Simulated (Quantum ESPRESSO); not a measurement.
Field gradients of CaC2 from the PAW reconstruction of the field gradient on a scalar-relativistic PBE ground state (a modified build of Quantum ESPRESSO, JTH datasets). The input of pw.x:

```
&CONTROL
  calculation = 'scf'
  prefix = 'x'
  pseudo_dir = './pseudo'
  outdir = './out'
  tprnfor = .true.
/
&SYSTEM
  ibrav = 0
  nat = 3
  ntyp = 2
  ecutwfc = 40
  ecutrho = 160
  occupations = 'fixed'
  nbnd = 13
/
&ELECTRONS
  conv_thr = 1e-11
/
ATOMIC_SPECIES
Ca 40.078 Ca.GGA_PBE-JTH.UPF
C 12.011 C.GGA_PBE-JTH.UPF
CELL_PARAMETERS angstrom
   -1.914957000000     1.914957000000     3.266152200000
    1.914957000000    -1.914957000000     3.266152200000
    1.914957000000     1.914957000000    -3.266152200000
ATOMIC_POSITIONS crystal
Ca     0.000000000000     0.000000000000     0.000000000000
C      0.596648112200     0.596648112200     0.000000000000
C      0.403351887800     0.403351887800     0.000000000000
K_POINTS automatic
8 8 8 0 0 0
```
The cell was made here from a computed Materials Project entry: strained by +2 % along the unique axis and by -1 % across it, atoms relaxed (PBE without dispersion, pw.x of Quantum ESPRESSO, symmetry kept). The parent is CaC2 in I4/mmm; whether this form has been observed was not checked. Stability against distortions was not tested.

Vzz is the sum of three terms, each taken along its main axis: the smooth valence density, the ions (nucleus and frozen core) with the augmentation charges of all other spheres, and the all-electron minus smooth density in the atom's own sphere. The split hangs on the datasets.  Cores are frozen. Against all-electron runs on small test molecules, this scheme's |Vzz| missed by +9 % on C. Ca had no test against all-electron runs.

```json
[
 {"site": "Ca (atom 1)", "smooth valence density": "0.030", "ions and other spheres": "-0.034", "own sphere": "?", "Vzz (a.u.)": "?"},
 {"site": "C (atoms 2, 3)", "smooth valence density": "-0.843", "ions and other spheres": "0.532", "own sphere": "?", "Vzz (a.u.)": "?"}
]
```

Complete the blanks.


- Ca (atom 1), own sphere: -0.258
- Ca (atom 1), Vzz (a.u.): -0.263
- C (atoms 2, 3), own sphere: -0.469
- C (atoms 2, 3), Vzz (a.u.): -0.779
